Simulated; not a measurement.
AlN (rock salt, Fm-3m) is relaxed with plane-wave PAW PBE. What lattice parameters of the conventional cell result?

a = 4.071 Å.

Is it a metal or does it have a gap at this level?

A gap of 4.44 eV, indirect.

This is a known high-pressure phase of the composition, computed here at zero pressure and temperature. The cell was relaxed with PBE under the symmetry of its start; phonons on a q-mesh show no instability.

Potentials: the later of the program's two PAW sets.
